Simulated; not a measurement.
According to DFT-r²SCAN with PAW potentials, LiIn in the cubic phase (Fd-3m; Li on 8a, In on 8b) relaxes to a = 6.825 Å. Its formation energy from the elements is -0.35 eV/atom, with no fitted shifts.

Electronic character: metallic (no gap).

The workflow started from a Materials Project entry (that database holds measured and hypothetical structures alike); the Crystallography Open Database files this formula in space group No. 227, but the cells were not matched. Its standing as an ambient phase is unchecked. Symmetry was held in the r²SCAN relaxation; its stability against distortions is not shown here. The references are the lowest solids computed at this level, not always the standard phases. Scalar-relativistic: spin–orbit coupling is off unless named, which matters more the heavier the elements.

Potentials: the later of the program's two PAW sets.
